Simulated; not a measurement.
Here is the system:

HfO2:
```yaml
crystal:
  lattice:
    - [5.04570, 0.00000, 0.00000]
    - [0.00000, 9.98148, 0.00000]
    - [0.00000, 0.00000, 5.21790]
  atoms:
    - { symbol: Hf, position: [0.75422, 0.11530, 0.46430] }
    - { symbol: Hf, position: [0.24578, 0.88470, 0.53570] }
    - { symbol: Hf, position: [0.74578, 0.88470, 0.96430] }
    - { symbol: Hf, position: [0.25422, 0.11530, 0.03570] }
    - { symbol: Hf, position: [0.25422, 0.38470, 0.53570] }
    - { symbol: Hf, position: [0.74578, 0.61530, 0.46430] }
    - { symbol: Hf, position: [0.24578, 0.61530, 0.03570] }
    - { symbol: Hf, position: [0.75422, 0.38470, 0.96430] }
    - { symbol: O, position: [0.99747, 0.47678, 0.26159] }
    - { symbol: O, position: [0.00253, 0.52322, 0.73841] }
    - { symbol: O, position: [0.50253, 0.52322, 0.76159] }
    - { symbol: O, position: [0.49747, 0.47678, 0.23841] }
    - { symbol: O, position: [0.49747, 0.02322, 0.73841] }
    - { symbol: O, position: [0.50253, 0.97678, 0.26159] }
    - { symbol: O, position: [0.00253, 0.97678, 0.23841] }
    - { symbol: O, position: [0.99747, 0.02322, 0.76159] }
    - { symbol: O, position: [0.62775, 0.29034, 0.62496] }
    - { symbol: O, position: [0.37225, 0.70966, 0.37504] }
    - { symbol: O, position: [0.87225, 0.70966, 0.12496] }
    - { symbol: O, position: [0.12775, 0.29034, 0.87504] }
    - { symbol: O, position: [0.12775, 0.20966, 0.37504] }
    - { symbol: O, position: [0.87225, 0.79034, 0.62496] }
    - { symbol: O, position: [0.37225, 0.79034, 0.87504] }
    - { symbol: O, position: [0.62775, 0.20966, 0.12496] }
```

This is the PBEsol-relaxed structure. Tensor components refer to the Cartesian frame of this cell.

**Question.** All from the unnamed program at the PBEsol level (PAW), unless another level is named. Predict the electron effective mass.

**Answer.** 0.93, 0.93, 2.1 mₑ (principal values).

**Question.** Predict the smallest direct gap on the standard path.

**Answer.** 4.38 eV.

**Question.** Predict the formation energy from the elements (no fitted shifts).

**Answer.** -3.51 eV/atom.

**Question.** Predict the valence-band maximum.

**Answer.** at Γ.

**Question.** Predict the conduction-band minimum.

**Answer.** off the standard path, at k = (0.354, 0.000, 0.198).

Space group Pbca. The first step of the workflow began from a Materials Project structure, measured or hypothetical; the Crystallography Open Database files this formula in space group No. 61, but the cells were not matched. It is not the phase usual at ambient conditions (space group No. 14, 29). Symmetry was held in the PBEsol relaxation; whether a distortion lowers the energy is not shown. No spin polarisation was allowed. The references are the lowest solids computed at this level, not always the standard phases (solids in place of the gases). Scalar-relativistic: spin–orbit coupling is off unless named, which matters more the heavier the elements.

Potentials: the later of the program's two PAW sets.
